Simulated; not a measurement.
Input file for the program:

Input:
```yaml
crystal:
  lattice:
    - [0.0, 2.6801545796, 2.6801545796]
    - [2.6801545796, 0.0, 2.6801545796]
    - [2.6801545796, 2.6801545796, 0.0]
  atoms:
    - { symbol: Co, position: [0.0, 0.0, 0.0] }
    - { symbol: Si, position: [0.75, 0.75, 0.75] }
    - { symbol: Si, position: [0.25, 0.25, 0.25] }
kpoints:
  mp_grid: { grid: [13, 13, 13] }
  band_path:
    path:
      - [[0.0, 0.0, 0.0], [0.5, 0.0, 0.5], [0.625, 0.25, 0.625]]  # Γ-X-U
      - [[0.375, 0.375, 0.75], [0.0, 0.0, 0.0], [0.5, 0.5, 0.5], [0.5, 0.25, 0.75], [0.5, 0.0, 0.5]]  # K-Γ-L-W-X
    npoints: 18
basis: { xc_grid: 2 }
hamiltonian:
  xc: pbe
  pseudopotentials: { paw: { folder: ./paw }, kind: paw }
scf:
  n_extra_bands: 8
  convergence: { dr2_threshold: 0.0000000001 }
  occupations: { method: gaussian, width: 0.05 }
checkpoint: { write: metal.run }
output:
  forces: true
  stress: true
  eigenvalues: true
  cutoff_correction: 700 eV
  dos:
    e_range: [-15.0, 12.0]
    de: 0.05
    nscf_kmesh: { grid: [20, 20, 20] }
    projected: { site_lists: { cell: [Co, Si] } }
```

Output (shortened):

```
Pseudopotential: Co, paw, valence charge 17
Pseudopotential: Si, paw, valence charge 4
Functional definition: PBE
Crystal: 3 atoms, lattice volume = 38.504 Å³
Basis set: ecut = 420 eV, 749 PW (Γ), exchange–correlation on 54×54×54 points (8 copies of the dense FFT grid, shifted against one another)
Bands: 21, of which v1, the nominal top of the filled ones, is band 13 counted from 1 (12 counted from 0)
Symmetry: 48 space group operations
Space group: Fm-3m (ITA 225), of the structure as read, at distance tolerance 3.4e-5 Å
k-points: 84 of 2197
SCF iter   1: F=—  HF=-6400.483207 eV  |F-HF|=—  |Δ(HF+E_count)|=         —  Δρ=1.50e-1  dr2=9.30e0  ethr=3.10e-3  ⟨swp⟩=5.6  Hψ=8797  notcnv=0  defer=15
preconditioner: auto → Kerker (q_TF=auto, 2.539 Å⁻¹)
SCF iter   2: F=—  HF=-6399.664665 eV  |F-HF|=—  |Δ(HF+E_count)|=   8.19e-1  Δρ=6.32e-2  dr2=2.30e0  ethr=3.10e-3  ⟨swp⟩=2.5  Hψ=3339  notcnv=0  defer=209
SCF iter   3: F=—  HF=-6399.198135 eV  |F-HF|=—  |Δ(HF+E_count)|=   4.67e-1  Δρ=1.99e-2  dr2=2.30e-1  ethr=3.10e-3  ⟨swp⟩=2.6  Hψ=2771  notcnv=0  defer=209
SCF iter   4: F=—  HF=-6399.174380 eV  |F-HF|=—  |Δ(HF+E_count)|=   2.38e-2  Δρ=9.34e-3  dr2=2.53e-2  ethr=9.20e-4  ⟨swp⟩=2.0  Hψ=2898  notcnv=0  defer=214
SCF iter   5: F=—  HF=-6399.175046 eV  |F-HF|=—  |Δ(HF+E_count)|=   6.66e-4  Δρ=3.38e-3  dr2=5.60e-3  ethr=1.01e-4  ⟨swp⟩=2.0  Hψ=1797  notcnv=0  defer=214
SCF iter   6: F=—  HF=-6399.174700 eV  |F-HF|=—  |Δ(HF+E_count)|=   3.47e-4  Δρ=7.48e-4  dr2=3.97e-4  ethr=2.24e-5  ⟨swp⟩=1.1  Hψ=1584  notcnv=0  defer=214
SCF iter   7: F=—  HF=-6399.174857 eV  |F-HF|=—  |Δ(HF+E_count)|=   1.58e-4  Δρ=1.81e-4  dr2=1.95e-5  ethr=1.59e-6  ⟨swp⟩=2.2  Hψ=1971  notcnv=0  defer=214
SCF iter   8: F=—  HF=-6399.174840 eV  |F-HF|=—  |Δ(HF+E_count)|=   1.77e-5  Δρ=2.04e-5  dr2=2.51e-7  ethr=7.81e-8  ⟨swp⟩=2.1  Hψ=1962  notcnv=0  defer=214
SCF iter  10: F=-6399.174842 eV  HF=-6399.174842 eV  |F-HF|=7.28e-12  |Δ(HF+E_count)|=  7.78e-10  Δρ=2.15e-7  dr2=7.10e-12  ethr=1.00e-12  ⟨swp⟩=9.1  Hψ=9456  notcnv=0
SCF 1 converged in 10 iterations: F = -6399.174842 eV  dr2 = 7.10e-12
NSCF: frozen V_eff on 110 k-points
NSCF: frozen V_eff on 256 k-points
SCF converged after 10 iterations
Free energy (F): -6399.174842 eV
Harris-Foulkes:  -6399.174842 eV  (|F-HF|=7.28e-12)
Internal energy: -6399.173142 eV  (E = F + TS)
E sigma→0 (E₀):  -6399.173992 eV
Entropy (-TS):   -0.001700 eV (-0.567 meV/atom)
Estimated correction to a cutoff of 700 eV: -0.004174 eV
Fermi energy:    12.822446 eV
--- Per-component energies (eV) ---
  E_band       = -285.164684
  E_kinetic    = 383.835980
  E_local      = -3912.905177  (includes V_loc(G=0)·N_el)
  E_nonlocal   = 478.818152
  E_hartree    = 1773.949380
  E_xc         = -209.205632
  E_vxc        = -219.909778  (∫ρ·V_xc dr)
  E_paw        = -2597.043283  (= ΣΔE_a)
  E_vpaw       = -562.902688  (= ΣTr[D̂ρ^β])
  E_aug_tail   = 0.000041  (compensation charges beyond the density's cutoff)
  E_ewald      = -2316.622603
  E_smearing   = -0.001700  (= −TS)
  E_closure    = 0.000000  (closes the sum)
  Σ components = -6399.174842   (vs F -6399.174842, Δ=0.00e0)
  [band-id]    e_kinetic+e_local+e_nonlocal+2·e_hartree+e_vxc+e_vpaw+e_augmentation_tail = -285.164710   (vs E_band -285.164684, Δ=-2.63e-5)
--- Forces (eV/Å), atoms counted from 1 ---
  atom   1  Co     0.00000000     0.00000000     0.00000000
  atom   2  Si     0.00000000     0.00000000     0.00000000
  atom   3  Si     0.00000000     0.00000000     0.00000000
  max |Σ_I F_I| component: 1.11e-16 eV/Å
--- Stress (GPa, compression-positive) ---
        0.000258       0.000000       0.000000
        0.000000       0.000258       0.000000
        0.000000       0.000000       0.000258
  P = ⅓ Tr σ = 0.0003 GPa (0.003 kbar)
--- Band table (eV; the first three rows and the last of 84) ---
  k-point 0: bands = ["-81.9059", "-45.2249", "-45.2249", "-45.2249", "-0.2844", "8.7612", "8.7612", "8.7612", "10.9422", "10.9422", "13.5631", "16.2589", "16.2589", "16.2589", "16.2688", "16.2688", "16.2688", "18.4804", "18.4804", "18.4804", "21.0315"]
  k-point 1: bands = ["-81.9059", "-45.2250", "-45.2249", "-45.2249", "-0.1947", "8.5343", "8.7935", "8.7935", "10.9146", "10.9146", "13.6509", "14.9319", "15.5706", "15.5706", "16.9788", "16.9788", "17.6689", "18.1919", "18.1919", "18.3149", "21.5845"]
  k-point 2: bands = ["-81.9059", "-45.2254", "-45.2250", "-45.2250", "0.0732", "7.9247", "8.8835", "8.8835", "10.8506", "10.8506", "13.1764", "14.5482", "14.8943", "14.8943", "17.2148", "17.2148", "17.9220", "18.2687", "18.2687", "18.9351", "22.7911"]
  k-point 83: bands = ["-81.9058", "-45.2268", "-45.2266", "-45.2259", "4.3994", "4.8856", "6.8458", "7.0382", "10.4202", "10.5931", "10.9527", "11.4206", "12.1666", "16.1596", "16.6792", "18.5426", "19.7860", "22.0653", "23.2724", "25.3469", "26.2317"]
```

Cost: about 14 core-seconds (a rough figure) on shared cores.

The PBE relaxation kept the symmetry of its start. No spin polarisation was allowed.

Potentials: the earlier of the program's two PAW sets.

The program is a plane-wave DFT code.
